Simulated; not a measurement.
Each is relaxed and computed with r²SCAN in a plane-wave PAW code. Which is the only one with a gap?
(A) AlRu2C, P6_3/mmc (Al on 2d, Ru on 4f, C on 2a)
(B) MgAl2Ge2, P-3m1 (Mg on 1a, Al on 2d, Ge on 2d)
(C) YAl2Ge2, P-3m1 (Y on 1a, Al on 2d, Ge on 2d)
(D) Al2O3, bixbyite

D, Al2O3, bixbyite. Al2O3: gap 6.31 eV (indirect); MgAl2Ge2: metal; YAl2Ge2: metal; AlRu2C: metal. Typed or built starts, not in the databases checked: AlRu2C, P6_3/mmc (Al on 2d, Ru on 4f, C on 2a). Not the usual ambient phase: Al2O3, bixbyite. Standing as an ambient phase not checked: MgAl2Ge2, P-3m1 (Mg on 1a, Al on 2d, Ge on 2d); YAl2Ge2, P-3m1 (Y on 1a, Al on 2d, Ge on 2d). All cells were relaxed under the symmetry of their starts (and spin orders); stability against distortions was not tested throughout. Rows with no word on spin ran without spin polarisation. Spin–orbit coupling is left out wherever it is not named.

Potentials: the later of the program's two PAW sets.
